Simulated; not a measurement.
ZrS₂ (CdI2 type, P-3m1) at seven volumes, DFT-r²SCAN+D4 with PAW potentials, shape and atoms relaxed at each. One row is withheld.

| V (Å³/atom) | P (GPa) |
|---|---|
| 21.112 | ? |
| 21.808 | 2.14 |
| 22.504 | 0.90 |
| 23.200 | 0.00 |
| 23.896 | -0.56 |
| 24.592 | -0.86 |
| 25.288 | -1.09 |

Problem. Fit the shown pressures and predict the withheld one.

Solution. P = (3/2)B₀(x^(7/2) − x^(5/2))[1 + (3/4)(B′ − 4)(x − 1)] with x = (V₀/V)^(2/3). Least squares on the six rows gives V₀ = 23.222 Å³/atom, B₀ = 23.4 GPa, B′ = 12.81. At V = 21.112, x = 1.0656 and P = 3.87 GPa. The run itself gave 3.84 GPa.

The r²SCAN+D4 relaxation kept the symmetry of its start. No spin polarisation was allowed.

Potentials: the later of the program's two PAW sets.
